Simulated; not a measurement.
NaPt$_{2}$ under strain

Theory: DFT r2SCAN, scalar-relativistic, plane waves, PAW. Settings: 500 eV cutoff, 8×8×8 k-mesh, Gaussian smearing of 0.10 eV, no spin polarisation.

The relaxed crystal:

```xyz
6
Lattice="0.0000 3.7537 3.7537 3.7537 0.0000 3.7537 3.7537 3.7537 0.0000" Properties=species:S:1:pos:R:3 pbc="T T T"
Na    5.6306    5.6306    5.6306
Na    3.7537    3.7537    3.7537
Pt    0.9384    0.9384    0.9384
Pt    0.9384    2.8153    2.8153
Pt    2.8153    2.8153    0.9384
Pt    2.8153    0.9384    2.8153
```

Deformation: all cell vectors scaled alike, the atoms relaxed, all within the symmetry that the strain leaves. Energies are extrapolated to zero smearing. Stress is positive in compression, on the Cartesian axes of the cell above.

Spin–orbit coupling is left out, which can shift energies with elements as heavy as these.

| strain (%) | ΔE (meV/atom) | a (Å) | b (Å) | c (Å) | σxx (GPa) | σyy (GPa) | σzz (GPa) |
| --- | --- | --- | --- | --- | --- | --- | --- |
| -6.0 | 319.0 | 4.990 | 4.990 | 4.990 | 41.37 | 41.37 | 41.37 |
| -4.0 | 129.7 | 5.096 | 5.096 | 5.096 | 23.23 | 23.23 | 23.23 |
| -2.0 | 29.6 | 5.202 | 5.202 | 5.202 | 9.79 | 9.79 | 9.79 |
| +0.0 | 0.0 | 5.309 | 5.309 | 5.309 | -0.02 | -0.02 | -0.02 |
| +2.0 | 25.5 | 5.415 | 5.415 | 5.415 | -7.07 | -7.07 | -7.07 |
| +4.0 | 93.6 | 5.521 | 5.521 | 5.521 | -11.99 | -11.99 | -11.99 |
| +6.0 | 194.0 | 5.627 | 5.627 | 5.627 | -15.30 | -15.30 | -15.30 |

Timing: 7 of the runs behind this (r2SCAN single point; inputs of 6 atoms) needed 17 to 26 s of wall time each (median 22 s), on one thread of Arm Neoverse V1. Launch command: `dft run input.yaml --threads 1 --pin off --max-ram 2560MiB --backend cpu --events-out ev --progress --plain --runs-dir out`. The hosts were shared, and the program was a development build.
